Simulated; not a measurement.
Q: Each is relaxed and computed with HSE06 (plane waves, PAW). Which alone has a direct gap?
A) BP, wurtzite
B) BeS, zinc blende
C) ZnS, wurtzite
D) SiC, wurtzite

A: C, ZnS, wurtzite. ZnS: gap 3.35 eV (direct); SiC: gap 3.17 eV (indirect); BeS: gap 4.06 eV (indirect); BP: gap 1.68 eV (indirect). Not the usual ambient phases: the wurtzite forms of BP, ZnS (usually zinc blende) and SiC (2H, a rare polytype). All cells were relaxed under the symmetry of their starts (and spin orders); stability against distortions was not tested throughout.

Potentials: the earlier of the program's two PAW sets. The files were generated under PBE; for other functionals the program regenerates the frozen cores, and for LDA and PBEsol the local potential too.
